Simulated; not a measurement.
**Fields on a plane of Re3Ru (space group Imm2)**

```
Re3Ru
1.0
   -1.36512     4.37874     2.38038
    1.36512    -4.37874     2.38038
    1.36512     4.37874    -2.38038
Re Ru
3 1
Direct
  0.82915   0.32915   0.50000
  0.25250   0.00115   0.25134
  0.74981   0.00115   0.74866
  0.33516   0.33516   0.00000
```

The slice is a (010) plane (indices of the conventional cell) through the point (0.829, 0.329, 0.500) (fractional), spanned by u = [011] and v = [110] in vectors of this cell: u (2.73 Å) and v (4.76 Å, at 90° to u). It covers one period; positions are fractions (u, v).

Atoms on it: Re at (0.00, 0.00); Ru at (0.50, 0.51).

The numbers are results of PBEsol (plane waves to 420 eV, PAW, scalar-relativistic), not measurements. k mesh 19×19×19. Inside the PAW spheres the values are not all-electron values, and peaks at nuclei hang on which shells count as valence. Re3Ru is run without spin polarisation. Re3Ru was relaxed with its symmetry unable to fall. Spin-orbit coupling is left out, though Re is heavy. This structure of Re3Ru comes from the Materials Project and wasn't matched to a measured cell, so whether it has been observed is unchecked.

```
|xxxxxx03530xxxxx|
|xxxxxx04640xxxxx|
|xxxxxx16761xxxxx|
|xxxxx0478740xxxx|
|xxxx036898630xxx|
|0001467888764100|
|3445565555565544|
|77765300x0035677|
|98751xxxxxxx1578|
|9861xxxxxxxxx168|
|874xxxxxxxxxxx47|
|861xxxxxxxxxxx16|
|750xxxxxxxxxxx05|
|750xxxxxxxxxxx05|
|750xxxxxxxxxxx05|
|872xxxxxxxxxxx27|
|9850xxxxxxxxx058|
|9973xxxxxxxxx379|
|998630xxxxx03689|
|7777642101246777|
|3445666666666544|
|0001467888764100|
|xxxx037898730xxx|
|xxxxx0478740xxxx|
|xxxxxx16761xxxxx|
|xxxxxx04640xxxxx|
|xxxxxx03530xxxxx|
|xxxxxx02520xxxxx|
```
Scale: ten equal steps from 6.00 (start of '0') to 14.70 (end of '9'), in the order '0123456789'. Values: electrostatic potential energy of an electron, from the cell's mean, in eV. The map has 16 points along u (one character each, u = 0 at the left) and 28 along v (v = 0 in the bottom row). Points within 1 Å of a nucleus are blanked (x), as the pseudised field means little there. Values under 6 eV are set to 6. The zero, the cell's mean, hangs on the PAW cores.

```tsv
v \ u	0.00	0.12	0.25	0.38	0.50	0.62	0.75	0.88
0.96	0.8	0.8	0.4	-0.2	-0.4	-0.2	0.4	0.8
0.86	0.5	0.3	-0.1	-0.4	-0.5	-0.4	-0.1	0.3
0.75	-0.4	-0.4	-0.4	-0.4	-0.3	-0.4	-0.4	-0.4
0.64	-0.5	-0.4	0.0	0.4	0.6	0.4	0.0	-0.4
0.54	-0.4	-0.2	0.5	0.9	1.0	0.9	0.5	-0.2
0.43	-0.5	-0.3	0.3	0.8	0.9	0.8	0.3	-0.3
0.32	-0.5	-0.5	-0.3	-0.1	0.1	0.0	-0.3	-0.5
0.21	-0.2	-0.3	-0.4	-0.5	-0.5	-0.5	-0.4	-0.3
0.11	0.7	0.6	0.1	-0.3	-0.4	-0.3	0.1	0.6
0.00	0.8	0.8	0.5	-0.1	-0.4	-0.1	0.5	0.8
```

Values: log₁₀ of the valence density in e/Å³. The scale is logarithmic, as a density can span decades between atoms and voids.

The density on the Re–Ru line (2.72 Å) at its midpoint is 0.42 e/Å³. The ELF at that point is 0.36.
